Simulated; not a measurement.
Input file for the program:

Input:
```yaml
crystal:
  lattice:
    - [5.4152558917, 0.0, 0.0]
    - [0.0, 5.4152558917, 0.0]
    - [0.0, 0.0, 3.3024150105]
  atoms:
    - { symbol: Zr, position: [0.2963544505, 0.2963544505, 0.0] }
    - { symbol: Zr, position: [0.7036455495, 0.7036455495, 0.0] }
    - { symbol: Zr, position: [0.2036455495, 0.7963544505, 0.5] }
    - { symbol: Zr, position: [0.7963544505, 0.2036455495, 0.5] }
    - { symbol: N, position: [0.0, 0.0, 0.0] }
    - { symbol: N, position: [0.5, 0.5, 0.5] }
kpoints:
  mp_grid: { grid: [8, 8, 12] }
hamiltonian:
  xc: r2scan
  pseudopotentials: { kind: paw }
scf:
  occupations: { method: gaussian, width: 0.05 }
relax:
  f_tol: 0.01
  max_steps: 60
  cell: { stress_tol: 0.015 }
output: { eigenvalues: true }
```

Output (shortened):

```
Pseudopotential: Zr, paw, valence charge 12
Pseudopotential: N, paw, valence charge 5
Functional definition: r2SCAN
Crystal: 6 atoms, lattice volume = 96.843 Å³
Basis set: ecut = 500 eV, 2457 PW (Γ), exchange–correlation on 160×160×100 points (64 copies of the dense FFT grid, shifted against one another)
Bands: 35, of which v1, the nominal top of the filled ones, is band 29 counted from 1 (28 counted from 0)
Symmetry: 16 space group operations
Space group: P42/mnm (ITA 136), of the structure as read, at distance tolerance 4.6e-5 Å
k-points: 105 of 768
SCF iter   1: F=—  HF=-17557.885644 eV  |F-HF|=—  |Δ(HF+E_count)|=         —  Δρ=1.57e-2  dr2=3.06e-1  dr2_τ=2.74e-1  ethr=1.77e-3  ⟨swp⟩=5.4  Hψ=15034  notcnv=0  defer=13
preconditioner: auto → Kerker (q_TF=auto, 2.505 Å⁻¹)
SCF iter   2: F=—  HF=-17558.052743 eV  |F-HF|=—  |Δ(HF+E_count)|=   1.67e-1  Δρ=7.77e-3  dr2=5.64e-2  dr2_τ=5.22e-3  ethr=5.28e-4  ⟨swp⟩=2.1  Hψ=6375  notcnv=0  defer=146
SCF iter   3: F=—  HF=-17558.052270 eV  |F-HF|=—  |Δ(HF+E_count)|=   4.73e-4  Δρ=2.90e-3  dr2=6.21e-3  dr2_τ=3.80e-4  ethr=9.72e-5  ⟨swp⟩=2.0  Hψ=5174  notcnv=0  defer=146
SCF iter   4: F=—  HF=-17558.053488 eV  |F-HF|=—  |Δ(HF+E_count)|=   1.22e-3  Δρ=8.07e-4  dr2=7.43e-4  dr2_τ=4.68e-5  ethr=1.07e-5  ⟨swp⟩=2.3  Hψ=5276  notcnv=0  defer=146
SCF iter   5: F=—  HF=-17558.053555 eV  |F-HF|=—  |Δ(HF+E_count)|=   6.67e-5  Δρ=3.49e-4  dr2=1.79e-4  dr2_τ=9.82e-6  ethr=1.28e-6  ⟨swp⟩=2.0  Hψ=4941  notcnv=0  defer=146
SCF iter   6: F=—  HF=-17558.053520 eV  |F-HF|=—  |Δ(HF+E_count)|=   3.46e-5  Δρ=6.29e-5  dr2=7.39e-6  dr2_τ=6.08e-8  ethr=3.08e-7  ⟨swp⟩=2.0  Hψ=4613  notcnv=0  defer=146
SCF iter   7: F=—  HF=-17558.053517 eV  |F-HF|=—  |Δ(HF+E_count)|=   3.66e-6  Δρ=1.78e-5  dr2=4.81e-7  dr2_τ=1.44e-8  ethr=1.27e-8  ⟨swp⟩=2.0  Hψ=5525  notcnv=0  defer=146
SCF iter   8: F=-17558.053517 eV  HF=-17558.053517 eV  |F-HF|=1.11e-9  |Δ(HF+E_count)|=   4.23e-8  Δρ=1.57e-6  dr2=1.88e-9  dr2_τ=2.67e-10  ethr=1.72e-10  ⟨swp⟩=10.1  Hψ=14278  notcnv=0
SCF 1 converged in 8 iterations: F = -17558.053517 eV  dr2 = 1.88e-9
relax step   1: F+E_penalty+E_count = -17558.05351665 eV  Δ(F+E_penalty+E_count) = +0.000e0 eV  max|allowed force component| = 1.330e-2 eV/Å  Δτ_max = 0.0000 Å  P = -0.039 GPa  Ω = 96.843 Å³  (8 SCF iters, dr2 threshold 1.00e-7 eV, accepted)
Crystal: 6 atoms, lattice volume = 96.832 Å³
Basis set: ecut = 500 eV, 2465 PW (Γ), exchange–correlation on 160×160×100 points (64 copies of the dense FFT grid, shifted against one another)
iter 1 solved again at ethr=1.96e-7 eV; its pass at ethr=3.10e-3 eV (dr2=1.14e-4 eV) is discarded
SCF iter   1: F=—  HF=-17558.051310 eV  |F-HF|=—  |Δ(HF+E_count)|=         —  Δρ=3.91e-4  dr2=1.12e-4  dr2_τ=2.99e-3  ethr=1.96e-7  ⟨swp⟩=3.0  Hψ=19629  notcnv=0
preconditioner: auto → Kerker (q_TF=auto, 2.505 Å⁻¹)
SCF iter   2: F=—  HF=-17558.052930 eV  |F-HF|=—  |Δ(HF+E_count)|=   1.62e-3  Δρ=2.02e-4  dr2=2.31e-5  dr2_τ=2.42e-6  ethr=1.93e-7  ⟨swp⟩=2.0  Hψ=6730  notcnv=0
SCF iter   3: F=—  HF=-17558.052929 eV  |F-HF|=—  |Δ(HF+E_count)|=   5.78e-7  Δρ=5.94e-5  dr2=3.85e-6  dr2_τ=1.78e-7  ethr=3.99e-8  ⟨swp⟩=2.1  Hψ=4802  notcnv=0
SCF iter   4: F=—  HF=-17558.052930 eV  |F-HF|=—  |Δ(HF+E_count)|=   6.43e-7  Δρ=2.18e-5  dr2=4.61e-7  dr2_τ=3.56e-8  ethr=6.64e-9  ⟨swp⟩=2.0  Hψ=4962  notcnv=0
SCF iter   5: F=—  HF=-17558.052930 eV  |F-HF|=—  |Δ(HF+E_count)|=   7.01e-8  Δρ=1.14e-5  dr2=1.13e-7  dr2_τ=1.53e-8  ethr=7.94e-10  ⟨swp⟩=2.0  Hψ=4996  notcnv=0
SCF iter   6: F=-17558.052930 eV  HF=-17558.052930 eV  |F-HF|=4.54e-9  |Δ(HF+E_count)|=   8.51e-9  Δρ=3.66e-6  dr2=1.26e-8  dr2_τ=7.21e-10  ethr=3.84e-11  ⟨swp⟩=3.1  Hψ=14313  notcnv=0
SCF 2 converged in 6 iterations: F = -17558.052930 eV  dr2 = 1.26e-8
relax step   2: F+E_penalty+E_count = -17558.05292996 eV  Δ(F+E_penalty+E_count) = +5.867e-4 eV  max|allowed force component| = 2.356e-2 eV/Å  Δτ_max = 0.0033 Å  P = +0.002 GPa  Ω = 96.832 Å³  energy of the carried Pulay correction = +7.133e-6 eV  (6 SCF …
Crystal: 6 atoms, lattice volume = 96.805 Å³
iter 1 solved again at ethr=1.07e-7 eV; its pass at ethr=3.10e-3 eV (dr2=6.20e-5 eV) is discarded
SCF iter   1: F=—  HF=-17558.052898 eV  |F-HF|=—  |Δ(HF+E_count)|=         —  Δρ=2.78e-4  dr2=6.17e-5  dr2_τ=1.13e-3  ethr=1.07e-7  ⟨swp⟩=3.0  Hψ=19544  notcnv=0
preconditioner: auto → Kerker (q_TF=auto, 2.505 Å⁻¹)
SCF iter   2: F=—  HF=-17558.053604 eV  |F-HF|=—  |Δ(HF+E_count)|=   7.06e-4  Δρ=1.34e-4  dr2=1.05e-5  dr2_τ=1.41e-6  ethr=1.06e-7  ⟨swp⟩=2.0  Hψ=6732  notcnv=0
SCF iter   3: F=—  HF=-17558.053604 eV  |F-HF|=—  |Δ(HF+E_count)|=   1.86e-7  Δρ=4.42e-5  dr2=1.94e-6  dr2_τ=9.60e-8  ethr=1.81e-8  ⟨swp⟩=2.9  Hψ=6206  notcnv=0
SCF iter   4: F=—  HF=-17558.053604 eV  |F-HF|=—  |Δ(HF+E_count)|=   1.69e-7  Δρ=1.55e-5  dr2=2.21e-7  dr2_τ=1.76e-8  ethr=3.34e-9  ⟨swp⟩=2.0  Hψ=4982  notcnv=0
SCF iter   5: F=—  HF=-17558.053604 eV  |F-HF|=—  |Δ(HF+E_count)|=   4.64e-8  Δρ=8.16e-6  dr2=6.67e-8  dr2_τ=7.21e-9  ethr=3.82e-10  ⟨swp⟩=2.0  Hψ=4779  notcnv=0
SCF iter   6: F=—  HF=-17558.053604 eV  |F-HF|=—  |Δ(HF+E_count)|=   7.56e-9  Δρ=2.87e-6  dr2=8.31e-9  dr2_τ=3.88e-10  ethr=1.15e-10  ⟨swp⟩=2.0  Hψ=4660  notcnv=0
SCF iter   7: F=—  HF=-17558.053604 eV  |F-HF|=—  |Δ(HF+E_count)|=   2.95e-9  Δρ=1.06e-6  dr2=1.18e-9  dr2_τ=5.17e-11  ethr=1.43e-11  ⟨swp⟩=2.8  Hψ=6460  notcnv=0
SCF iter   8: F=—  HF=-17558.053604 eV  |F-HF|=—  |Δ(HF+E_count)|=  3.06e-10  Δρ=5.14e-7  dr2=2.50e-10  dr2_τ=1.21e-11  ethr=2.03e-12  ⟨swp⟩=2.0  Hψ=5608  notcnv=0
SCF iter  10: F=-17558.053604 eV  HF=-17558.053604 eV  |F-HF|=0.00e0  |Δ(HF+E_count)|=  7.28e-12  Δρ=8.53e-9  dr2=1.06e-13  dr2_τ=2.55e-15  ethr=1.00e-12  ⟨swp⟩=4.7  Hψ=17049  notcnv=0
SCF 3 converged in 10 iterations: F = -17558.053604 eV  dr2 = 1.06e-13
relax step   3: F+E_penalty+E_count = -17558.05360419 eV  Δ(F+E_penalty+E_count) = -8.754e-5 eV  max|allowed force component| = 1.340e-3 eV/Å  Δτ_max = 0.0014 Å  P = +0.051 GPa  Ω = 96.805 Å³  energy of the carried Pulay correction = +2.405e-5 eV  (10 SCF iters, accepted)
Crystal: 6 atoms, lattice volume = 96.832 Å³
iter 1 solved again at ethr=1.48e-9 eV; its pass at ethr=3.10e-3 eV (dr2=8.61e-7 eV) is discarded
SCF iter   1: F=—  HF=-17558.053584 eV  |F-HF|=—  |Δ(HF+E_count)|=         —  Δρ=2.51e-5  dr2=6.27e-7  dr2_τ=5.98e-6  ethr=1.48e-9  ⟨swp⟩=2.0  Hψ=18684  notcnv=0
preconditioner: auto → Kerker (q_TF=auto, 2.505 Å⁻¹)
SCF iter   2: F=—  HF=-17558.053592 eV  |F-HF|=—  |Δ(HF+E_count)|=   7.47e-6  Δρ=1.46e-5  dr2=2.32e-7  dr2_τ=4.47e-9  ethr=1.08e-9  ⟨swp⟩=2.0  Hψ=6728  notcnv=0
SCF iter   3: F=—  HF=-17558.053592 eV  |F-HF|=—  |Δ(HF+E_count)|=   3.13e-9  Δρ=1.06e-5  dr2=1.06e-7  dr2_τ=1.34e-8  ethr=3.99e-10  ⟨swp⟩=2.0  Hψ=5041  notcnv=0
SCF iter   4: F=-17558.053592 eV  HF=-17558.053592 eV  |F-HF|=6.77e-10  |Δ(HF+E_count)|=   2.10e-8  Δρ=1.88e-6  dr2=3.48e-9  dr2_τ=5.65e-10  ethr=1.80e-11  ⟨swp⟩=3.0  Hψ=12733  notcnv=0
SCF 4 converged in 4 iterations: F = -17558.053592 eV  dr2 = 3.48e-9
relax step   4: F+E_penalty+E_count = -17558.05359177 eV  Δ(F+E_penalty+E_count) = +1.242e-5 eV  max|allowed force component| = 1.084e-4 eV/Å  Δτ_max = 0.0001 Å  P = -0.003 GPa  Ω = 96.832 Å³  energy of the carried Pulay correction = +6.940e-6 eV  (4 SCF …
Crystal: 6 atoms, lattice volume = 96.832 Å³
iter 1 solved again at ethr=1.37e-8 eV; its pass at ethr=3.10e-3 eV (dr2=7.93e-6 eV) is discarded
SCF iter   1: F=—  HF=-17558.053587 eV  |F-HF|=—  |Δ(HF+E_count)|=         —  Δρ=2.28e-6  dr2=3.78e-9  dr2_τ=1.48e-9  ethr=1.37e-8  ⟨swp⟩=3.4  Hψ=26099  notcnv=0
preconditioner: auto → Kerker (q_TF=auto, 2.505 Å⁻¹)
SCF iter   2: F=—  HF=-17558.053586 eV  |F-HF|=—  |Δ(HF+E_count)|=   6.95e-7  Δρ=1.15e-6  dr2=1.54e-9  dr2_τ=1.35e-10  ethr=6.53e-12  ⟨swp⟩=2.9  Hψ=7142  notcnv=0
SCF iter   3: F=—  HF=-17558.053586 eV  |F-HF|=—  |Δ(HF+E_count)|=  1.42e-10  Δρ=5.85e-7  dr2=4.02e-10  dr2_τ=4.97e-11  ethr=2.66e-12  ⟨swp⟩=2.1  Hψ=4498  notcnv=0
SCF iter   4: F=—  HF=-17558.053586 eV  |F-HF|=—  |Δ(HF+E_count)|=  2.55e-11  Δρ=1.81e-7  dr2=1.05e-11  dr2_τ=3.21e-12  ethr=1.00e-12  ⟨swp⟩=2.1  Hψ=5022  notcnv=0
SCF iter   5: F=-17558.053586 eV  HF=-17558.053586 eV  |F-HF|=3.64e-12  |Δ(HF+E_count)|=  7.28e-12  Δρ=7.20e-8  dr2=1.97e-12  dr2_τ=5.58e-13  ethr=1.00e-12  ⟨swp⟩=6.0  Hψ=15438  notcnv=0
SCF 5 converged in 5 iterations: F = -17558.053586 eV  dr2 = 1.97e-12
relax step   5: F+E_penalty+E_count = -17558.05358602 eV  Δ(F+E_penalty+E_count) = +5.753e-6 eV  max|allowed force component| = 1.008e-4 eV/Å  Δτ_max = 0.0000 Å  P = -0.003 GPa  Ω = 96.832 Å³  stress off target by 5.05e-3 GPa  SCF on the basis re-selected at …
basis re-selected at this cell: Δ(F+E_penalty+E_count) = +5.753e-6 eV, ΔP = +0.000 GPa vs the last step
the relaxation is at rest under the 16 symmetry operations that the run kept from its start: a minimum is not shown …
SCF converged after 5 iterations
Stability not checked: this state was not tested for a lower state beside it, because too few of the mixer's solves of this state at the end of the SCF gave a …
Free energy (F): -17558.053586 eV
Harris-Foulkes:  -17558.053586 eV  (|F-HF|=3.64e-12)
Internal energy: -17558.050215 eV  (E = F + TS)
E sigma→0 (E₀):  -17558.051901 eV
Entropy (-TS):   -0.003371 eV (-0.562 meV/atom)
Fermi energy:    15.023457 eV
--- Per-component energies (eV) ---
  E_band       = -332.222669
  E_kinetic    = 1597.473196
  E_local      = -2735.454473  (includes V_loc(G=0)·N_el)
  E_nonlocal   = 403.125467
  E_hartree    = 860.770182
  E_xc         = -745.748449
  E_vxc        = -1017.978946  (∫ρ·V_xc dr)
  E_paw        = -12139.700551  (= ΣΔE_a)
  E_vpaw       = -360.194418  (= ΣTr[D̂ρ^β])
  E_aug_tail   = 0.000069  (compensation charges beyond the density's cutoff)
  E_vtau       = 59.266089  (kinetic-family band-sum trace: ∫τ·v_τ [+ j·A + Jᵃ·Aᵃ] dr)
  E_ewald      = -4797.797563
  E_core_change = -0.718096  (= ΣΔE_core)
  E_smearing   = -0.003371  (= −TS)
  E_closure    = 0.000000  (closes the sum)
  Σ components = -17558.053586   (vs F -17558.053586, Δ=0.00e0)
  [band-id]    e_kinetic+e_local+e_nonlocal+2·e_hartree+e_vxc+e_vpaw+e_augmentation_tail+e_vtau = -332.222650   (vs E_band -332.222669, Δ=1.91e-5)
--- Forces (eV/Å), atoms counted from 1 ---
  atom   1  Zr    -0.00010077    -0.00010077     0.00000000
  atom   2  Zr     0.00010077     0.00010077     0.00000000
  atom   3  Zr     0.00010077    -0.00010077     0.00000000
  atom   4  Zr    -0.00010077     0.00010077     0.00000000
  atom   5  N      0.00000000     0.00000000     0.00000000
  atom   6  N      0.00000000     0.00000000     0.00000000
  max |Σ_I F_I| component: 6.94e-18 eV/Å
--- Stress (GPa, compression-positive) ---
       -0.005052       0.000000       0.000000
        0.000000      -0.005052       0.000000
        0.000000       0.000000       0.000865
  P = ⅓ Tr σ = -0.0031 GPa (-0.031 kbar)
--- Band table (eV; the first three rows and the last of 105) ---
  k-point 0: bands = ["-35.4642", "-35.3177", "-35.3177", "-35.2576", "-13.6944", "-13.0945", "-12.9957", "-12.9957", "-12.7459", "-12.5671", "-12.4744", "-12.4744", "-12.3456", "-12.3421", "-12.3421", "-12.3147", "-1.3400", "0.2049", "8.8919", "8.8919", …
  k-point 1: bands = ["-35.4582", "-35.3152", "-35.3152", "-35.2585", "-13.6735", "-13.0789", "-12.9817", "-12.9817", "-12.7713", "-12.5798", "-12.5080", "-12.5080", "-12.3905", "-12.3480", "-12.3480", "-12.3253", "-1.2966", "0.1902", "8.9995", "8.9995", …
  k-point 2: bands = ["-35.4410", "-35.3084", "-35.3084", "-35.2617", "-13.6137", "-13.0336", "-12.9414", "-12.9414", "-12.8371", "-12.6248", "-12.5963", "-12.5963", "-12.5067", "-12.3689", "-12.3689", "-12.3570", "-1.1777", "0.1417", "9.2734", "9.2876", …
  k-point 104: bands = ["-35.3180", "-35.3180", "-35.2844", "-35.2844", "-13.4890", "-13.4890", "-13.1927", "-13.1927", "-12.6040", "-12.6040", "-12.5885", "-12.5885", "-12.5864", "-12.5864", "-12.4412", "-12.4412", "-0.5100", "-0.5100", "9.8249", "9.8249", …
--- Relaxed structure (4 steps of the walk, 3 accepted, 1 SCFs on fresh bases) ---
  F+E_penalty+E_count = -17558.05358602 eV   max|allowed force component| = 1.008e-4 eV/Å   (the final SCF, on the basis selected at the relaxed cell)
  cell:  # Å, volume = 96.8323 Å³
    - [5.4141486470503475, 0.0, 0.0]
    - [0.0, 5.4141486470503475, 0.0]
    - [0.0, 0.0, 3.303391954660443]
  atoms:
    - { symbol: Zr, position: [0.29652742477441124, 0.29652742477441124, 0.0] }
    - { symbol: Zr, position: [0.7034725752255888, 0.7034725752255888, 0.0] }
    - { symbol: Zr, position: [0.20347257522558881, 0.7965274247744112, 0.5] }
    - { symbol: Zr, position: [0.7965274247744112, 0.20347257522558881, 0.5] }
    - { symbol: N, position: [0.0, 0.0, 0.0] }
    - { symbol: N, position: [0.5, 0.5, 0.5] }
```

Cost: roughly 3 core-minutes on shared cores.

Space group P4_2/mnm (anti-rutile). The first step of the workflow began from a Materials Project structure, measured or hypothetical; the Crystallography Open Database copy checked does not list it. Whether it is the stable phase at ambient conditions was not checked. Symmetry was held in the r²SCAN relaxation; whether a distortion lowers the energy is not shown. The run is not spin-polarised. Scalar-relativistic: spin–orbit coupling is off unless named, which matters more the heavier the elements.

Potentials: the later of the program's two PAW sets.

The program is a plane-wave DFT code.
